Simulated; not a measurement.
PbSe (rock salt, space group No. 225) at seven volumes, the unnamed program at the r²SCAN level (PAW), scaled uniformly. One row is withheld.

```csv
V (Å³/atom),P (GPa),gap on the k-mesh (eV)
26.816,5.98,0.31
27.700,3.65,0.45
28.584,1.68,0.56
29.468,0.01,0.66
30.352,?,?
31.236,-2.63,0.83
32.120,-3.66,0.90
```

### Question
Fit the shown pressures and predict the withheld one.

### Answer
P = (3/2)B₀(x^(7/2) − x^(5/2))[1 + (3/4)(B′ − 4)(x − 1)] with x = (V₀/V)^(2/3). Least squares on the six rows gives V₀ = 29.472 Å³/atom, B₀ = 51.4 GPa, B′ = 4.41. At V = 30.352, x = 0.9806 and P = -1.42 GPa. The run itself gave -1.42 GPa.

### Question
Do the same for the gap.

### Answer
A parabola in y = ln(V/V₀) gives E_g = 0.66 + (3.2)y + (-5)y² eV; at y = 0.0294 that is 0.75 eV. The run gave 0.76 eV.

Space group Fm-3m (rock salt). The relaxation with r²SCAN started from a hypothetical cinnabar-type cell (P3_221), which turned into rock salt; the volume moved by -16 % on the way. Spin–orbit coupling is left out wherever it is not named.

Potentials: the later of the program's two PAW sets.
